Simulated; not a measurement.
CrN:
```
CrN
1.0
    2.97848     0.00000     0.00000
    0.00000     4.13811     0.00000
    0.00000     0.00000     5.76147
Cr N
4 4
Direct
  0.50000   0.50000   0.86096
  0.00000   0.00000   0.13904
  0.50000   0.50000   0.36096
  0.00000   0.00000   0.63904
  0.00000   0.50000   0.11273
  0.50000   0.00000   0.88727
  0.50000   0.00000   0.38727
  0.00000   0.50000   0.61273
```
The run is spin-polarised; directions of the spins, atom by atom: ↓ ↓ ↑ ↑ 0 0 0 0.

Relaxed with r²SCAN. Special points in fractions of this cell's reciprocal vectors: Γ (0.000, 0.000, 0.000); X (0.500, 0.000, 0.000); S (0.500, 0.500, 0.000); Y (0.000, 0.500, 0.000); Z (0.000, 0.000, 0.500); U (0.500, 0.000, 0.500); R (0.500, 0.500, 0.500); T (0.000, 0.500, 0.500).

Q: List the band energies nearest the valence-band maximum at these points for r²SCAN in a plane-wave PAW code.

A: In eV from the valence-band maximum; about four levels below and three above (degenerate sets whole), none deeper than 8.9 eV; points with the same levels are listed once.

```csv
k,below,above
Γ ↑,-1.21 -1.20 -0.96 -0.36,0.28 0.37 1.16
X ↑,-1.00 -1.00 -0.81 -0.81,1.01 1.01 2.32 2.32
S ↑,-0.94 -0.94 -0.45 -0.45,2.58 2.58 2.85 2.85
Y ↑,-0.51 -0.51 -0.14 -0.14,0.78 0.78 2.31 2.31
Z ↑,-1.50 -1.46 -0.74 -0.13,1.10 1.26 1.87
U ↑,-0.89 -0.89 -0.77 -0.77,1.49 1.49 2.07 2.07
R ↑,-1.04 -1.04 -0.41 -0.41,2.42 2.42 3.15 3.15
T ↑,-0.92 -0.92 -0.43 -0.43,1.86 1.86 2.50 2.50
```

Space group Pmmn. The workflow started from a Materials Project entry (that database holds measured and hypothetical structures alike); the Crystallography Open Database copy checked does not list it. COD files the formula under space group No. 225. Its standing as an ambient phase is unchecked. Symmetry was held in the r²SCAN relaxation, as lowered by the spin order; whether a distortion lowers the energy is not shown. The final state is antiferromagnetic, chosen from 5 collinear starts compared on coarse meshes (ties went to the first, and starts can fall back to one state), not a proven ground state. Other orbital occupations within this spin state were not tried. No Hubbard U is applied. Point labels and valley counts follow the cell and symmetry of the run, lower than the named group.

Potentials: the later of the program's two PAW sets.
